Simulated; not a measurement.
Mg₃Sb₂ (A-La2O3 type, space group P-3m1)

```
CELL_PARAMETERS angstrom
      4.55082     0.00000     0.00000
     -2.27541     3.94112     0.00000
      0.00000     0.00000     7.18056
ATOMIC_POSITIONS crystal
  Sb 0.33333 0.66667 0.22416
  Sb 0.66667 0.33333 0.77584
  Mg 0.00000 0.00000 0.00000
  Mg 0.33333 0.66667 0.63261
  Mg 0.66667 0.33333 0.36739
```

In this cell atom 1 (Sb, nearest neighbour Mg at 2.822 Å; its periodic images, 4.6 Å or more away, move with it) is moved by s along Cartesian [111], unit vector (0.577, 0.577, 0.577); all other atoms and the cell stay fixed.

The numbers are results of PBEsol (plane waves to 420 eV, PAW, scalar-relativistic), not measurements. k mesh 10×10×6 (Γ-centred), Fermi-Dirac smearing 0.05 eV. Energies are smeared free energies. Mg3Sb2 was relaxed with its symmetry unable to fall. Spin-orbit coupling is left out, though Sb is heavy. The zero of ΔE is the undisplaced structure.

```csv
s (Å),ΔE (meV/cell)
-0.280,162.3
-0.224,withheld
-0.168,59.4
-0.112,26.7
-0.056,6.7
0.000,0.0
0.056,6.9
0.112,27.9
0.168,63.4
0.224,113.9
0.280,179.9
```

Problem. Fit a polynomial form (powers 2, 3, 4) to the given rows and predict ΔE at s = -0.224.

Solution. Least squares on the 10 given rows: ΔE = (2173)·s² + (402.4)·s³ + (118.9)·s⁴, in meV/cell with s in Å; root-mean-square residual 0.05 meV/cell. At -0.224 the fit gives 104.8 meV/cell; the calculation gives 104.7 meV/cell, so the interpolation is off by 0.1 (+0.1 %). The quadratic term alone would give 109.0 meV/cell.

(A displaced cell: forces are minus the slopes of the energy, force constants its curvatures, and phonons follow from these.)
